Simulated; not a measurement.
Here is the system:

AlN:
```
AlN
1.0
    0.00000     2.02262     2.02262
    2.02262     0.00000     2.02262
    2.02262     2.02262     0.00000
N Al
1 1
Cartesian
  0.00000   0.00000   0.00000
  2.02262   2.02262   2.02262
```

This is the PBEsol-relaxed structure.

**Question.** All from DFT-PBEsol with PAW potentials, unless another level is named. Give the electronic dielectric constant ε∞ (DFPT).

**Answer.** 5.17.

**Question.** Give the static dielectric constant ε0 (ions relaxed, cell fixed).

**Answer.** 18.4.

Space group Fm-3m (rock salt). This is a known high-pressure phase of the composition, computed here at zero pressure and temperature. Symmetry was held in the PBEsol relaxation; phonons on a q-mesh show no instability.

Potentials: the later of the program's two PAW sets.
